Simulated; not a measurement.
The runs began from a structure in Materials Project; this end point is another cell, not compared with measured phases.

A relaxed structure of FeNi. Space group Pmmn (No. 59). All values below come from PBEsol (plane waves to 420 eV, PAW, scalar-relativistic).

```cif
data_Fe2Ni2
_chemical_formula_sum 'Fe2 Ni2'
_space_group_name_H-M_alt 'P 1'
_space_group_IT_number 1
_cell_length_a 2.50402
_cell_length_b 3.40488
_cell_length_c 5.07467
_cell_angle_alpha 90.000
_cell_angle_beta 90.000
_cell_angle_gamma 90.000
loop_
_space_group_symop_operation_xyz
  'x, y, z'
loop_
_atom_site_label
_atom_site_type_symbol
_atom_site_fract_x
_atom_site_fract_y
_atom_site_fract_z
_atom_site_occupancy
Fe1 Fe 0.00000 0.00000 0.63466 1
Ni1 Ni 0.00000 0.00000 0.12700 1
Ni2 Ni 0.50000 0.50000 0.87300 1
Fe2 Fe 0.50000 0.50000 0.36534 1
```

```json
{
  "volume_per_atom": "10.82 Å³",
  "band_gap": "zero (metallic)",
  "Density of states at the Fermi level": "about 0.78 states/eV/atom (0.05 eV Fermi–Dirac broadening, 18×14×9 k-mesh)",
  "magnetic_moment": "net 1.57 μB/atom, ferromagnetic",
  "shortest_distances": "Fe–Ni 2.43 Å; Ni–Ni 2.48 Å; Fe–Fe 2.50 Å",
  "k-mesh": "18×14×9"
}
```

Spin state reached: ferromagnetic (net 1.57 μB/atom), from parallel starting moments; other spin orders were not run from this start.

The run could not lose the symmetry of its start.

It was reached from a disturbed copy of a P4/mmm (No. 123) cell (AFLOW prototype AB_tP2_123_a_d (L1_0, as in CuAu)), against which it lies +0.05 eV/atom.
